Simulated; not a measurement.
TePb in space group P6_3/mmc (No. 194; Pb on 2c, Te on 2d) at seven volumes, HSE06 in a plane-wave PAW code, shape and atoms relaxed at each. One row is withheld.

| V (Å³/atom) | P (GPa) |
|---|---|
| 39.058 | 3.74 |
| 40.346 | 2.29 |
| 41.633 | ? |
| 42.921 | 0.01 |
| 44.209 | -0.87 |
| 45.496 | -1.63 |
| 46.784 | -2.27 |

Q: Fit the shown pressures and predict the withheld one.

A: P = (3/2)B₀(x^(7/2) − x^(5/2))[1 + (3/4)(B′ − 4)(x − 1)] with x = (V₀/V)^(2/3). Least squares on the six rows gives V₀ = 42.939 Å³/atom, B₀ = 32.0 GPa, B′ = 4.43. At V = 41.633, x = 1.0208 and P = 1.06 GPa. The run itself gave 1.07 GPa.

A made-up cell: these elements were put on the sites of a structure type; neither database checked (COD, Materials Project) lists it. It is not the phase usual at ambient conditions (space group No. 225). Symmetry was held in the HSE06 relaxation; its stability against distortions is not shown here. Scalar-relativistic: spin–orbit coupling is off unless named, which matters more the heavier the elements.

Potentials: the later of the program's two PAW sets.
